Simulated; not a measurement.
Relaxed SiO2 (space group Fd-3m):

```xyz
6
Lattice="0.0000 3.7149 3.7149 3.7149 0.0000 3.7149 3.7149 3.7149 0.0000" Properties=species:S:1:pos:R:3 pbc="T T T"
Si     5.5724     5.5724     5.5724
Si     3.7149     3.7149     3.7149
O      2.7862     2.7862     4.6436
O      2.7862     4.6436     2.7862
O      4.6436     4.6436     4.6436
O      4.6436     2.7862     2.7862
```

Calculation: PBEsol (plane waves to 420 eV, PAW, scalar-relativistic). k mesh 6×6×6 (Γ-centred), Fermi-Dirac smearing 0.05 eV. SiO2 was relaxed with its symmetry unable to fall. This is a high-temperature form of SiO2.

One atom of the cell was then moved (with its periodic images), all else fixed, and the forces (eV/Å) came out as:

| atom | Fx | Fy | Fz |
|---|---|---|---|
| Si1 | -3.251 | -3.251 | 2.641 |
| Si2 | -0.956 | -0.956 | 1.442 |
| O3 | 5.370 | 5.370 | -5.847 |
| O4 | 0.118 | -1.201 | 0.966 |
| O5 | -0.080 | -0.080 | -0.168 |
| O6 | -1.201 | 0.118 | 0.966 |

Q: Which atom was moved, and by which vector (Å)?

A: O3, by (0.00, 0.00, 0.26), 0.26 Å in all.

(For displaced atoms, the force is minus the slope of the energy, and its curvature is a force constant, which sets phonon frequencies.)
